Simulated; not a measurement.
ZrCd (space group P4/nmm)

```
CELL_PARAMETERS angstrom
      3.14484     0.00000     0.00000
      0.00000     3.14484     0.00000
      0.00000     0.00000     8.82742
ATOMIC_POSITIONS crystal
  Zr 0.00000 0.50000 0.87094
  Zr 0.50000 0.00000 0.12906
  Cd 0.00000 0.50000 0.38329
  Cd 0.50000 0.00000 0.61671
```

This relaxed cell (volume V₀) is scaled evenly in all directions, its shape held. The atoms relax within the cell's symmetry.

Calculation: r2SCAN (plane waves to 500 eV, PAW, scalar-relativistic). k mesh 15×15×6 (Γ-centred), Fermi-Dirac smearing 0.05 eV. Energies are smeared free energies. Stress and pressure are positive under compression. With the shape held, the modulus is that of even scaling; a crystal free to change shape is softer. This structure of ZrCd comes from the Materials Project and wasn't matched to a measured cell, so whether it has been observed is unchecked. ZrCd is run without spin polarisation. ZrCd was relaxed with its symmetry unable to fall. ΔE is measured from the relaxed starting cell. The last digit holds for this mesh only.

| V (Å³/atom) | ΔE (meV/atom) |
|---|---|
| 18.334 | 206.9 |
| 18.916 | 135.9 |
| 19.498 | 82.4 |
| 20.080 | 43.9 |
| 20.662 | withheld |
| 21.244 | 4.4 |
| 21.826 | 0.0 |
| 22.408 | 4.0 |
| 22.990 | 15.2 |
| 23.572 | 32.7 |
| 24.154 | 55.3 |
| 24.736 | 82.4 |
| 25.318 | 113.2 |

Q: Fit a third-order Birch-Murnaghan form (E₀, V₀, B₀, B₀′ free) to the given rows and predict ΔE at V = 20.662.

A: Least squares on the 12 given rows: ΔE = E₀ + (9V₀B₀/16)·y²·[2 + (B₀′ − 4)y], y = (V₀/V)^(2/3) − 1, with V₀ = 21.828 Å³/atom, B₀ = 85.70 GPa (160.2 GPa = 1 eV/Å³; the term in eV is multiplied by 1000), B₀′ = 4.58, E₀ = 0.18 meV/atom; root-mean-square residual 0.16 meV/atom. At 20.662 the fit gives 18.6 meV/atom; the calculation gives 18.5 meV/atom, so the interpolation is off by 0.1 (+0.5 %). For the pressure the fit gives 5.3 GPa against the computed 5.4 GPa.

(Under strain, the slope of the energy per volume gives the stress and its curvature an elastic modulus.)
